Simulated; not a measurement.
hypothetical Te (diamond)

```yaml
crystal:
  lattice:
    - [0.00000, 7.18529, 7.18529]
    - [3.59265, 0.00000, 3.59265]
    - [3.59265, 3.59265, 0.00000]
  atoms:
    - { symbol: Te, position: [0.12500, 0.25000, 0.25000] }
    - { symbol: Te, position: [0.62500, 0.25000, 0.25000] }
    - { symbol: Te, position: [0.00000, 0.00000, 0.00000] }
    - { symbol: Te, position: [0.50000, 0.00000, 0.00000] }
```

The atoms are displaced by Q × the pattern below (from a DFPT mode at L = (0.5, 0.0, 0.0), largest move 1; Q in Å), at fixed cell. It is one choice among 2 degenerate patterns. (q is in reciprocal vectors of the primitive cell; the cell shown is doubled to hold the pattern.)

| atom | x | y | z |
|---|---|---|---|
| Te1 | -0.285 | 0.520 | -0.805 |
| Te2 | 0.285 | -0.520 | 0.805 |
| Te3 | 0.285 | -0.520 | 0.805 |
| Te4 | -0.285 | 0.520 | -0.805 |

Computed with PBE (plane waves to 420 eV, PAW, scalar-relativistic). k mesh 11×11×11 (Γ-centred), Fermi-Dirac smearing 0.05 eV. E stands for the smeared free energy. With partly filled bands, energies and forces of such displacements shift with the k mesh and the smearing. Spin-orbit coupling is left out, though Te is heavy. Te was placed on the diamond prototype; in this space group it isn't among the measured cells at hand, so it is a hypothetical phase, unless it forms under other conditions. Te was relaxed with its symmetry unable to fall. The zero of ΔE is the undisplaced structure. The last digit holds for this mesh only.

```
Q (Å)    ΔE (meV/cell)
-------  -------------
-0.4400          657.4
-0.3667          -40.0
-0.2933         -320.9
-0.2200       withheld
-0.1467         -211.9
-0.0733          -66.4
0.0000             0.0
0.0733           -66.4
0.1467          -211.9
0.2200        withheld
0.2933          -320.9
0.3667           -40.0
0.4400           657.4
```

Q: Fit an even polynomial form (powers 2, 4, 6) to the given rows and predict ΔE at Q = 0.2200.

A: Least squares on the 11 given rows: ΔE = (-11570)·Q² + (99960)·Q⁴ + (-117100)·Q⁶, in meV/cell with Q in Å; root-mean-square residual 6.72 meV/cell. At 0.2200 the fit gives -339.1 meV/cell; the calculation gives -335.7 meV/cell, so the interpolation is off by -3.4 (-1.0 %). The quadratic term alone would give -560.0 meV/cell: it is negative, as the undisplaced cell is unstable along this move.

(For displaced atoms, the force is minus the slope of the energy, and its curvature is a force constant, which sets phonon frequencies.)
